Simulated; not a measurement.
Input file for the program:

Input:
```yaml
crystal:
  lattice:
    - [6.3536500036, 2.0915522126, 0.0]
    - [-6.3536500036, 2.0915522126, 0.0]
    - [-3.0968181539, 0.0, 8.318270818]
  atoms:
    - { symbol: Sr, position: [0.6050987333, 0.3949012667, 0.6862429751] }
    - { symbol: Sr, position: [0.3949012667, 0.6050987333, 0.3137570249] }
    - { symbol: Sr, position: [0.0, 0.0, 0.0] }
    - { symbol: Al, position: [0.7053616149, 0.2946383851, 0.3509396734] }
    - { symbol: Al, position: [0.2946383851, 0.7053616149, 0.6490603266] }
    - { symbol: Ge, position: [0.7119695943, 0.2880304057, 0.0556503806] }
    - { symbol: Ge, position: [0.2880304057, 0.7119695943, 0.9443496194] }
    - { symbol: Ge, position: [0.8921871916, 0.1078128084, 0.608741067] }
    - { symbol: Ge, position: [0.1078128084, 0.8921871916, 0.391258933] }
kpoints:
  mp_grid: { grid: [10, 10, 5] }
  band_path:
    path:
      - [[0.0, 0.0, 0.0], [0.2808462437, 0.2808462437, 0.0]]  # Γ-C
      - [[-0.2808462437, 0.7191537563, 0.0], [-0.5, 0.5, 0.0], [0.0, 0.0, 0.0], [-0.5, 0.5, 0.5], [-0.2654386886, 0.7345613114, 0.5]]  # C_2-Y_2-Γ-M_2-D
      - [[0.2654386886, 0.2654386886, 0.5], [0.0, 0.0, 0.5], [0.0, 0.0, 0.0]]  # D_2-A-Γ
      - [[0.0, 0.5, 0.5], [0.0, 0.0, 0.0], [0.0, 0.5, 0.0]]  # L_2-Γ-V_2
    npoints: 12
hamiltonian:
  xc: r2scan
  pseudopotentials: { kind: paw }
scf:
  n_extra_bands: 18
  convergence: { dr2_threshold: 0.0000000001 }
  occupations: { method: gaussian, width: 0.05 }
checkpoint: { write: metal.run }
output:
  forces: true
  stress: true
  eigenvalues: true
  cutoff_correction: 700 eV
  dos:
    e_range: [-15.0, 12.0]
    de: 0.05
    nscf_kmesh: { grid: [16, 16, 8] }
    projected: { site_lists: { cell: [Al, Ge, Sr] } }
```

Output (shortened):

```
Pseudopotential: Sr, paw, valence charge 10
Pseudopotential: Al, paw, valence charge 3
Pseudopotential: Ge, paw, valence charge 14
Functional definition: r2SCAN
Crystal: 9 atoms, lattice volume = 221.083 Å³
Basis set: ecut = 500 eV, 5625 PW (Γ), exchange–correlation on 200×200×288 points (64 copies of the dense FFT grid, shifted against one another)
Bands: 64, of which v1, the nominal top of the filled ones, is band 46 counted from 1 (45 counted from 0)
Symmetry: 4 space group operations
Space group: C2/m (ITA 12), of the structure as read, at distance tolerance 6.0e-5 Å
k-points: 141 of 500
SCF iter   1: F=—  HF=-28962.972374 eV  |F-HF|=—  |Δ(HF+E_count)|=         —  Δρ=6.33e-3  dr2=1.56e-1  dr2_τ=3.23e-2  ethr=1.77e-3  ⟨swp⟩=9.0  Hψ=45897  notcnv=0  defer=496
preconditioner: auto → Resta (q_TF=auto, 2.357 Å⁻¹)
SCF iter   2: F=—  HF=-28963.148884 eV  |F-HF|=—  |Δ(HF+E_count)|=   1.77e-1  Δρ=3.08e-3  dr2=3.39e-2  dr2_τ=5.66e-4  ethr=1.70e-4  ⟨swp⟩=2.9  Hψ=17759  notcnv=0  defer=1688
SCF iter   3: F=—  HF=-28963.144436 eV  |F-HF|=—  |Δ(HF+E_count)|=   4.45e-3  Δρ=1.52e-3  dr2=6.54e-3  dr2_τ=2.38e-4  ethr=3.69e-5  ⟨swp⟩=2.0  Hψ=11487  notcnv=0  defer=1688
SCF iter   4: F=—  HF=-28963.144065 eV  |F-HF|=—  |Δ(HF+E_count)|=   3.70e-4  Δρ=3.77e-4  dr2=3.04e-4  dr2_τ=1.09e-5  ethr=7.11e-6  ⟨swp⟩=2.0  Hψ=9339  notcnv=0  defer=1688
SCF iter   5: F=—  HF=-28963.144188 eV  |F-HF|=—  |Δ(HF+E_count)|=   1.23e-4  Δρ=8.83e-5  dr2=1.90e-5  dr2_τ=1.79e-6  ethr=3.31e-7  ⟨swp⟩=2.0  Hψ=13663  notcnv=0  defer=1688
SCF iter   6: F=—  HF=-28963.144197 eV  |F-HF|=—  |Δ(HF+E_count)|=   8.35e-6  Δρ=2.67e-5  dr2=1.18e-6  dr2_τ=5.00e-8  ethr=2.06e-8  ⟨swp⟩=2.0  Hψ=13807  notcnv=0  defer=1688
SCF iter   7: F=—  HF=-28963.144220 eV  |F-HF|=—  |Δ(HF+E_count)|=   2.38e-5  Δρ=9.28e-6  dr2=2.20e-7  dr2_τ=6.26e-9  ethr=1.28e-9  ⟨swp⟩=2.0  Hψ=13456  notcnv=0  defer=1688
SCF iter   8: F=—  HF=-28963.144220 eV  |F-HF|=—  |Δ(HF+E_count)|=   1.69e-8  Δρ=3.14e-6  dr2=2.70e-8  dr2_τ=7.60e-10  ethr=2.39e-10  ⟨swp⟩=2.0  Hψ=13400  notcnv=0  defer=1688
SCF iter  10: F=-28963.144221 eV  HF=-28963.144221 eV  |F-HF|=8.37e-11  |Δ(HF+E_count)|=   3.03e-9  Δρ=1.91e-7  dr2=9.37e-11  dr2_τ=5.72e-12  ethr=1.00e-12  ⟨swp⟩=13.0  Hψ=60020  notcnv=0
SCF 1 converged in 10 iterations: F = -28963.144221 eV  dr2 = 9.37e-11
NSCF: frozen V_eff on 112 k-points
NSCF: frozen V_eff on 554 k-points
SCF converged after 10 iterations
Free energy (F): -28963.144221 eV
Harris-Foulkes:  -28963.144221 eV  (|F-HF|=8.37e-11)
Internal energy: -28963.144050 eV  (E = F + TS)
E sigma→0 (E₀):  -28963.144135 eV
Entropy (-TS):   -0.000171 eV (-0.019 meV/atom)
Estimated correction to a cutoff of 700 eV: -0.009385 eV
Fermi energy:    8.874419 eV
--- Per-component energies (eV) ---
  E_band       = -857.096753
  E_kinetic    = 1229.399794
  E_local      = -12301.234688  (includes V_loc(G=0)·N_el)
  E_nonlocal   = 2299.083093
  E_hartree    = 5084.280304
  E_xc         = -842.493776
  E_vxc        = -868.830193  (∫ρ·V_xc dr)
  E_paw        = -17226.923664  (= ΣΔE_a)
  E_vpaw       = -1429.770508  (= ΣTr[D̂ρ^β])
  E_aug_tail   = 0.000062  (compensation charges beyond the density's cutoff)
  E_vtau       = 45.695088  (kinetic-family band-sum trace: ∫τ·v_τ [+ j·A + Jᵃ·Aᵃ] dr)
  E_ewald      = -7200.353786
  E_core_change = -4.901389  (= ΣΔE_core)
  E_smearing   = -0.000171  (= −TS)
  E_closure    =  0.000000  (closes the sum)
  Σ components = -28963.144221   (vs F -28963.144221, Δ=0.00e0)
  [band-id]    e_kinetic+e_local+e_nonlocal+2·e_hartree+e_vxc+e_vpaw+e_augmentation_tail+e_vtau = -857.096743   (vs E_band -857.096753, Δ=9.53e-6)
--- Forces (eV/Å), atoms counted from 1 ---
  atom   1  Sr    -0.00530212     0.00000000     0.00333958
  atom   2  Sr     0.00530212     0.00000000    -0.00333958
  atom   3  Sr     0.00000000     0.00000000     0.00000000
  atom   4  Al     0.00395627     0.00000000    -0.00627885
  atom   5  Al    -0.00395627     0.00000000     0.00627885
  atom   6  Ge    -0.01885378     0.00000000     0.00664900
  atom   7  Ge     0.01885378     0.00000000    -0.00664900
  atom   8  Ge     0.00486466     0.00000000     0.00223077
  atom   9  Ge    -0.00486466     0.00000000    -0.00223077
  max |Σ_I F_I| component: 8.67e-19 eV/Å
--- Stress (GPa, compression-positive) ---
        0.079702       0.000000      -0.012238
        0.000000      -0.096815       0.000000
       -0.012238       0.000000       0.022527
  P = ⅓ Tr σ = 0.0018 GPa (0.018 kbar)
--- Band table (eV; the first three rows and the last of 141) ---
  k-point 0: bands = ["-28.3293", "-28.1790", "-28.1438", "-16.2237", "-16.1668", "-16.1073", "-16.0934", "-16.0627", "-16.0476", "-16.0318", "-16.0280", "-16.0278", "-15.9913", "-15.6481", "-15.6475", "-15.6440", "-15.6423", "-15.6256", "-15.6247", …
  k-point 1: bands = ["-28.3292", "-28.1791", "-28.1437", "-16.2236", "-16.1668", "-16.1073", "-16.0934", "-16.0627", "-16.0476", "-16.0318", "-16.0280", "-16.0278", "-15.9913", "-15.6481", "-15.6475", "-15.6439", "-15.6424", "-15.6256", "-15.6247", …
  k-point 2: bands = ["-28.3292", "-28.1792", "-28.1436", "-16.2237", "-16.1668", "-16.1073", "-16.0934", "-16.0627", "-16.0476", "-16.0318", "-16.0280", "-16.0278", "-15.9913", "-15.6481", "-15.6475", "-15.6436", "-15.6427", "-15.6256", "-15.6247", …
  k-point 140: bands = ["-28.3291", "-28.1793", "-28.1436", "-16.2238", "-16.1666", "-16.1073", "-16.0932", "-16.0627", "-16.0477", "-16.0316", "-16.0281", "-16.0280", "-15.9913", "-15.6492", "-15.6462", "-15.6442", "-15.6421", "-15.6248", "-15.6242", …
```

Cost: about 11 core-minutes (a rough figure) on shared cores.

The workflow started from a Materials Project entry (that database holds measured and hypothetical structures alike); the Crystallography Open Database copy checked does not list it. Whether it is the stable phase at ambient conditions was not checked. The r²SCAN relaxation kept the symmetry of its start; its stability against distortions is not shown here. Scalar-relativistic: spin–orbit coupling is off unless named, which matters more the heavier the elements.

Potentials: the later of the program's two PAW sets.

The program is a plane-wave DFT code.
